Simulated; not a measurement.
A starting guess for Tc:

```xyz
2
Lattice="2.7400 0.0000 0.0000 -1.3700 2.3729 0.0000 0.0000 0.0000 4.3950" Properties=species:S:1:pos:R:3 pbc="T T T"
Tc     0.0000     1.5819     3.2962
Tc     1.3700     0.7910     1.0987
```

Question: What pressure does the unnamed program at the r²SCAN level (PAW) find here?

Answer: -1.9 GPa.

Question: Cell and atoms are relaxed under the start's symmetry. What changes?

Answer: The volume shrinks by 0.6 % and the energy changes by -1 meV/atom; space group P6_3/mmc. Structure at the end of this first relaxation, on a 14×14×8 k-mesh:
```xyz
2
Lattice="2.7354 0.0000 0.0000 -1.3677 2.3689 0.0000 0.0000 0.0000 4.3829" Properties=species:S:1:pos:R:3 pbc="T T T"
Tc     0.0000     1.5793     3.2872
Tc     1.3677     0.7896     1.0957
```

The r²SCAN relaxation kept the symmetry of its start. No spin polarisation was allowed.

Potentials: the later of the program's two PAW sets.
